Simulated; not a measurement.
Relaxed candidate structures of SnO:

A. P4/nmm, origin choice 1 (No. 129), tP4; a = b = 3.8371 Å, c = 4.7586 Å, α = β = γ = 90.00°; Sn 2c (0.500, 0.000, 0.243); O 2a (0.000, 0.000, 0.000)

B. Cmcm (No. 63), oS8; a = 3.5287 Å, b = 11.3780 Å, c = 4.1494 Å, α = β = γ = 90.00°; Sn 4c (0.000, 0.148, 0.250); O 4c (0.000, 0.235, 0.750)

C. I4/mmm (No. 139), tI8; a = b = 3.8216 Å, c = 13.6284 Å, α = β = γ = 90.00°; Sn 4e (0.000, 0.000, 0.163); O 4d (0.000, 0.500, 0.250)

Rank these by energy per atom (lowest first), as PBE-D3(BJ) (plane waves to 420 eV, PAW, scalar-relativistic) gives it.

A (reference, the lowest among the structures calculated here), B (+0.07 eV/atom), C (+0.10 eV/atom)

Give each candidate's band gap.

No gap: A. B: 1.04 eV (no spin-orbit coupling); C: 2.20 eV (no spin-orbit coupling).

Each run could gain symmetry but not lose that of its start, so entries can be saddle points. From databases, or of a type measured for this composition: P4/nmm, tP4; the others are generated cells (placed on structure types, drawn at random, substituted or restacked) that were not matched to a known phase here. Static energies at zero pressure. Each cell has its own k-point mesh; energy differences are given only to the digits this allows. No spin polarisation in the result.
